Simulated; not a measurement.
Starting cell, Zr (space group P6/mmm):

```
CELL_PARAMETERS angstrom
      4.92392     0.00000     0.00000
     -2.46196     4.26424     0.00000
      0.00000     0.00000     6.16232
ATOMIC_POSITIONS crystal
  Zr 0.00000 0.00000 0.25000
  Zr 0.00000 0.00000 0.75000
  Zr 0.33333 0.66667 0.00000
  Zr 0.33333 0.66667 0.50000
  Zr 0.66667 0.33333 0.00000
  Zr 0.66667 0.33333 0.50000
```

A phonon eigenvector at A = (0.0, 0.0, 0.5) is frozen into this cell: atom i moves by Q times the vector below, so Q is the largest atomic displacement, in Å. The cell is held. It is one choice among 2 degenerate patterns. (q is in reciprocal vectors of the primitive cell; the cell shown is doubled to hold the pattern.)

```tsv
atom	x	y	z
Zr1	0.000	1.000	0.000
Zr2	0.000	-1.000	0.000
```

Atoms not listed stay in place.

All values below come from LDA (plane waves to 420 eV, PAW, scalar-relativistic). k mesh 11×11×8 (Γ-centred), Fermi-Dirac smearing 0.05 eV. The energy includes the smearing's −TS. Stress and pressure are positive under compression. With partly filled bands, energies and forces of such displacements shift with the k mesh and the smearing. The relaxation of Zr began in Ibam and ended in this group. This is the ω phase of Zr, known from high-pressure experiments; at ambient conditions the stable phase is hcp (space group No. 194). Zr is run without spin polarisation. Zr was relaxed with its symmetry unable to fall. The zero of ΔE is the undisplaced structure.

```tsv
Q (Å)	ΔE (eV/cell)	P (GPa)	−dE/dQ from forces (eV/Å)
-0.180	0.116	0.5	1.453
-0.150	0.077	0.4	1.132
-0.120	0.048	0.2	0.849
-0.090	0.026	0.1	0.601
-0.060	0.011	0.1	0.382
-0.030	0.003	0.0	0.185
0.000	0.000	0.0	0.000
0.030	0.003	0.0	-0.185
0.060	0.011	0.1	-0.382
0.090	0.026	0.1	-0.601
0.120	0.048	0.2	-0.849
0.150	0.077	0.4	-1.132
0.180	0.116	0.5	-1.453
```

Summary:

| Quantity | Result |
|---|---|
| Energy at Q = 0.180 Å | 116 meV/cell |
| Space group of the distorted cell | Cmcm (No. 63), lowered from P6/mmm |
| Symmetry of the curve | even: the same for both signs |
| Shape of the curve | a single well with its minimum at or next to zero displacement |
| Harmonic wavenumber from the curvature (finite differences) | 95 cm⁻¹ |
| Wavenumber by perturbation theory (DFPT, on another k mesh) | 96 cm⁻¹ |

The 13 points together took very roughly 11 core-minutes.

(For displaced atoms, the force is minus the slope of the energy, and its curvature is a force constant, which sets phonon frequencies.)
